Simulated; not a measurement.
Ca2RuO4:
```
CELL_PARAMETERS angstrom
      6.21457    -2.61477     0.00000
      6.21457     2.61477     0.00000
      0.00000     0.00000     5.23120
ATOMIC_POSITIONS crystal
  Ca 0.65363 0.65363 0.00000
  Ca 0.34637 0.34637 0.00000
  Ca 0.84637 0.84637 0.50000
  Ca 0.15363 0.15363 0.50000
  Ru 0.00000 0.00000 0.00000
  Ru 0.50000 0.50000 0.50000
  O  0.33413 0.33413 0.50000
  O  0.66587 0.66587 0.50000
  O  0.16587 0.16587 0.00000
  O  0.83413 0.83413 0.00000
  O  0.18423 0.81577 0.68426
  O  0.81577 0.18423 0.31574
  O  0.31577 0.68423 0.18426
  O  0.68423 0.31577 0.81574
```
The run started spin-polarised and ended ferromagnetic, with a total moment of 1.99 μB per cell.

Relaxed with PBEsol. Special points in fractions of this cell's reciprocal vectors: Γ (0.000, 0.000, 0.000); Y (0.500, 0.500, 0.000); F0 (0.294, 0.706, 0.000); Δ0 (-0.294, 0.294, 0.000); Z (0.000, 0.000, 0.500); B0 (-0.294, 0.294, 0.500); G0 (0.294, 0.706, 0.500); T (0.500, 0.500, 0.500); S (0.000, 0.500, 0.000); R (0.000, 0.500, 0.500).

### Question
List the band energies nearest the Fermi level at these points for DFT-PBEsol with PAW potentials.

### Answer
In eV from the Fermi level; about four levels below and three above (degenerate sets whole), none deeper than 8.9 eV; points with the same levels are listed once.

```tsv
k	below	above
Γ ↑	-2.25 -1.33 -1.22 -0.86	0.32 0.38 1.73
Y ↑	-2.15 -0.86 -0.83 -0.79	0.29 0.36 1.82
F0 ↑	-0.56 -0.42 -0.31 -0.31	2.68 2.69 2.89
Z ↑	-0.55 -0.55 -0.54 -0.54	2.50 2.50 3.57 3.57
B0 ↑	-1.04 -1.04 -0.47 -0.47	0.15 0.15 2.05 2.05
T ↑	-0.56 -0.56 -0.39 -0.39	2.84 2.84 3.50 3.50
S ↑	-0.56 -0.56 -0.52 -0.52	2.66 2.66 3.55 3.55
R ↑	-1.08 -1.08 -0.50 -0.50	0.17 0.17 2.02 2.02
Γ ↓	-1.99 -1.08 -0.98 -0.11	0.71 0.76 1.97
Y ↓	-1.99 -0.60 -0.55 -0.11	0.68 0.74 2.20
F0 ↓	-0.54 -0.24 -0.20 -0.06	0.04 0.41 2.92
Z ↓	-0.33 -0.33 -0.20 -0.20	0.15 0.15 2.75 2.75
B0 ↓	-2.68 -2.68 -0.75 -0.75	0.25 0.25 0.54 0.54
T ↓	-0.35 -0.35 -0.05 -0.05	0.14 0.14 3.10 3.10
S ↓	-0.29 -0.29 -0.20 -0.20	0.16 0.16 2.91 2.91
R ↓	-2.77 -2.77 -0.79 -0.79	0.22 0.22 0.56 0.56
```

Space group Cmce. The first step of the workflow began from a Materials Project structure, measured or hypothetical; the Crystallography Open Database copy checked does not list it. COD files the formula under space group No. 61, so this cell is another polymorph or a model. Its standing as an ambient phase is unchecked. The cell was relaxed with PBEsol under the symmetry of its start; whether a distortion lowers the energy is not shown. Magnetic state: ferromagnetic, chosen from 2 collinear starts compared on coarse meshes (ties went to the first, and starts can fall back to one state), not a proven ground state. No Hubbard U is applied. Spin–orbit coupling is left out wherever it is not named.

Potentials: the later of the program's two PAW sets.
